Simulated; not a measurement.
ZrSiS (space group P4/nmm)

```yaml
crystal:
  lattice:
    - [6.99600, 0.00000, 0.00000]
    - [0.00000, 3.49800, 0.00000]
    - [0.00000, 0.00000, 7.97281]
  atoms:
    - { symbol: Zr, position: [0.00000, 0.50000, 0.72860] }
    - { symbol: Zr, position: [0.50000, 0.50000, 0.72860] }
    - { symbol: Zr, position: [0.25000, 0.00000, 0.27140] }
    - { symbol: Zr, position: [0.75000, 0.00000, 0.27140] }
    - { symbol: Si, position: [0.00000, 0.00000, 0.00000] }
    - { symbol: Si, position: [0.50000, 0.00000, 0.00000] }
    - { symbol: Si, position: [0.25000, 0.50000, 0.00000] }
    - { symbol: Si, position: [0.75000, 0.50000, 0.00000] }
    - { symbol: S, position: [0.25000, 0.00000, 0.62028] }
    - { symbol: S, position: [0.75000, 0.00000, 0.62028] }
    - { symbol: S, position: [0.00000, 0.50000, 0.37972] }
    - { symbol: S, position: [0.50000, 0.50000, 0.37972] }
```

The atoms are displaced by Q × the pattern below (from a DFPT mode at X = (0.5, 0.0, 0.0), largest move 1; Q in Å), at fixed cell. It is one choice among 2 degenerate patterns. (q is in reciprocal vectors of the primitive cell; the cell shown is doubled to hold the pattern.)

| atom | x | y | z |
|---|---|---|---|
| Zr1 | 0.000 | -0.018 | 0.000 |
| Zr2 | 0.000 | 0.018 | 0.000 |
| Zr3 | 0.000 | -0.037 | 0.000 |
| Zr4 | 0.000 | 0.037 | 0.000 |
| Si5 | 0.000 | 0.098 | 0.000 |
| Si6 | 0.000 | -0.098 | 0.000 |
| Si7 | 0.000 | 0.199 | 0.000 |
| Si8 | 0.000 | -0.199 | 0.000 |
| S9 | 0.000 | 1.000 | 0.000 |
| S10 | 0.000 | -1.000 | 0.000 |
| S11 | 0.000 | 0.492 | 0.000 |
| S12 | 0.000 | -0.492 | 0.000 |

These are LDA (plane waves to 420 eV, PAW, scalar-relativistic) values and carry that method's errors. k mesh 7×13×6 (Γ-centred), Fermi-Dirac smearing 0.05 eV. The energy includes the smearing's −TS. With partly filled bands, energies and forces of such displacements shift with the k mesh and the smearing. ZrSiS is run without spin polarisation. ZrSiS was relaxed with its symmetry unable to fall. The zero of ΔE is the undisplaced structure. The last digit holds for this mesh only.

| Q (Å) | ΔE (meV/cell) |
|---|---|
| -0.2800 | withheld |
| -0.2333 | 677.1 |
| -0.1867 | 433.5 |
| -0.1400 | 243.9 |
| -0.0933 | 108.4 |
| -0.0467 | 27.1 |
| 0.0000 | 0.0 |
| 0.0467 | 27.1 |
| 0.0933 | 108.4 |
| 0.1400 | 243.9 |
| 0.1867 | 433.5 |
| 0.2333 | 677.1 |
| 0.2800 | withheld |

Fit an even polynomial form (powers 2, 4) to the given rows and predict ΔE at Q = 0.2800.

Least squares on the 11 given rows: ΔE = (12440)·Q² + (-32.96)·Q⁴, in meV/cell with Q in Å; root-mean-square residual 0.08 meV/cell. At 0.2800 the fit gives 975.1 meV/cell; the calculation gives 974.7 meV/cell, so the extrapolation is off by 0.4 (+0.0 %). The quadratic term alone would give 975.3 meV/cell.

(A displaced cell: forces are minus the slopes of the energy, force constants its curvatures, and phonons follow from these.)
